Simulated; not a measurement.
Yb (fcc (Cu type)), relaxed and computed with several functionals (plane waves, PAW).

```json
[
 {"functional": "r²SCAN+D4", "a (Å)": "5.174"},
 {"functional": "r²SCAN", "a (Å)": "5.196"},
 {"functional": "PBEsol", "a (Å)": "5.067"},
 {"functional": "PBE+D3(BJ)", "a (Å)": "5.089"},
 {"functional": "PBE", "a (Å)": "5.222"},
 {"functional": "LDA", "a (Å)": "?"}
]
```

Q: What belongs in the gaps?

A: 
- LDA, a (Å): 4.915

The 4f shell is in the valence, and the state reached may lie above the lowest one. All six functionals relaxed to cells well below the measured lattice constant of 5.49 Å. Began spin-polarised and lost the moments: Yb, fcc (Cu type) with r²SCAN+D4; Yb, fcc (Cu type) with r²SCAN; Yb, fcc (Cu type) with PBEsol; Yb, fcc (Cu type) with PBE+D3(BJ); Yb, fcc (Cu type) with PBE; Yb, fcc (Cu type) with LDA. All cells were relaxed under the symmetry of their starts (and spin orders); stability against distortions was not tested throughout. No Hubbard U is applied. Scalar-relativistic: spin–orbit coupling is off unless named, which matters more the heavier the elements.

Potentials: the earlier of the program's two PAW sets. The files were generated under PBE; for other functionals the program regenerates the frozen cores, and for LDA and PBEsol the local potential too.

The program is a plane-wave DFT code.
